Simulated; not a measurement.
TlF$_{3}$ in space group Pnma (No. 62; Tl on 4c, F on 8d, F on 4c) under volume change, the unnamed program at the r²SCAN level (PAW), shape and atoms relaxed at each volume.

```tsv
V (Å³/atom)	E − E(relaxed) (meV/atom)	P (GPa)	gap on the k-mesh (eV)
11.397	25.2	7.93	2.02
11.772	…	…	…
12.148	2.4	2.14	1.99
12.524	0.0	0.00	1.98
12.900	2.1	-1.73	1.97
13.275	7.8	-3.04	1.98
13.651	…	…	…
```

### Question
What belongs in the gaps?

### Answer

- 13.651, E − E(relaxed) (meV/atom): 16.1
- 13.651, P (GPa): -3.92
- 13.651, gap on the k-mesh (eV): 1.98
- 11.772, E − E(relaxed) (meV/atom): 10.4
- 11.772, P (GPa): 4.72
- 11.772, gap on the k-mesh (eV): 2.00

### Question
What does a third-order Birch–Murnaghan fit give for V₀, B₀ and B′?

### Answer
V₀ = 12.52 Å³/atom, B₀ = 61.9 GPa, B′ = 6.7.

The first step of the workflow began from a Materials Project structure, measured or hypothetical; the Crystallography Open Database files this formula in space group No. 62, but the cells were not matched. Whether it is the stable phase at ambient conditions was not checked. Symmetry was held in the r²SCAN relaxation; its stability against distortions is not shown here. Scalar-relativistic: spin–orbit coupling is off unless named, which matters more the heavier the elements.

Potentials: the later of the program's two PAW sets.
